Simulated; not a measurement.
Zr:
```xyz
1
Lattice="-1.7407 1.7407 1.7407 1.7407 -1.7407 1.7407 1.7407 1.7407 -1.7407" Properties=species:S:1:pos:R:3 pbc="T T T"
Zr     0.0000     0.0000     0.0000
```

Relaxed with LDA. Special points in fractions of this cell's reciprocal vectors: Γ (0.000, 0.000, 0.000); H (0.500, -0.500, 0.500); N (0.000, 0.000, 0.500); P (0.250, 0.250, 0.250).

### Question
List the band energies nearest the Fermi level at these points for LDA (plane waves, PAW).

### Answer
In eV from the Fermi level; about four levels below and three above (degenerate sets whole), none deeper than 8.9 eV; points with the same levels are listed once.

| k | below | above |
|---|---|---|
| Γ | -5.48 | 1.14 1.14 1.14 |
| H | -2.95 -2.95 | 6.31 6.31 6.31 |
| N | -3.06 -0.86 | 2.13 3.94 4.69 |
| P | -0.50 -0.50 -0.50 | 4.84 4.84 8.29 |

Space group Im-3m (bcc (W type)). This is a known high-temperature phase of the composition, computed here at zero pressure and temperature. The cell was relaxed with LDA under the symmetry of its start; whether a distortion lowers the energy is not shown. No spin polarisation was allowed. Spin–orbit coupling is left out wherever it is not named.

Potentials: the later of the program's two PAW sets.
